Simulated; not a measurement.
**Stress against strain in SbPt**

```yaml
crystal:
  lattice:
    - [4.13000, 0.00000, 0.00000]
    - [-2.06500, 3.57668, 0.00000]
    - [0.00000, 0.00000, 5.47200]
  atoms:
    - { symbol: Sb, position: [0.33333, 0.66667, 0.25000] }
    - { symbol: Sb, position: [0.66667, 0.33333, 0.75000] }
    - { symbol: Pt, position: [0.00000, 0.00000, 0.00000] }
    - { symbol: Pt, position: [0.00000, 0.00000, 0.50000] }
```

Atom numbers follow the list: Sb1, Sb2, Pt3, Pt4.

The cell is COD entry 1010041, as deposited and not checked against the literature; nothing was relaxed.

Spin–orbit coupling is left out, though it moves levels of the heavy atoms by tenths of an eV or more.

The calculation used DFT, LDA, all-electron LAPW, scalar-relativistic.

The runs use a Γ-centred 11×11×8 k mesh, Fermi–Dirac smearing of 0.08 eV, basis error target 0.5 meV/atom, no spin polarisation.

The strain is applied along the Cartesian axes of the cell as listed (the other components stay zero). Fractional coordinates are held (clamped ions).

σ is the change of stress from the unstrained cell, whose pressure is -0.07 GPa (positive in compression); in σ tension is positive, so slopes are stress–strain coefficients at that pressure. In a metal the k mesh adds noise.

Only quantities that a quadratic follows smoothly over the whole series are listed; rougher ones are left out.

| εxx = εyy | σzz (GPa) | σxx (GPa) |
| --- | --- | --- |
| -0.0200 | -5.24 | -7.06 |
| -0.0100 | -2.42 | -3.36 |
| 0.0000 | 0.00 | 0.00 |
| 0.0200 | 3.83 | 5.80 |

Task: Fit the series and read off the stiffness at zero strain.

Result: Least-squares fits y = p0 + p1 x + p2 x² to the rows give σzz (GPa): p1 = 227, p2 = -1800; σxx (GPa): p1 = 321, p2 = -1600. So C13 + C23 = 227 GPa and C11 + C12 = 321 GPa, for these axes.

Task: One run, at εxx = εyy = 0.0100, is withheld. Predict its row.

Result: The fits give 2.10, 3.06; the run gave 2.06, 3.05.

Time and hardware: 5 timed runs behind this (inputs of 4 atoms) took 3.6 to 4.9 min of wall time each (median 3.8 min), on one thread of Arm Neoverse V1. Launch command: `dft run input.yaml --threads 1 --pin off --max-ram 4096MiB --backend cpu --events-out ev --progress --plain --runs-dir out`. The hosts were shared with other jobs. The program was a development build.
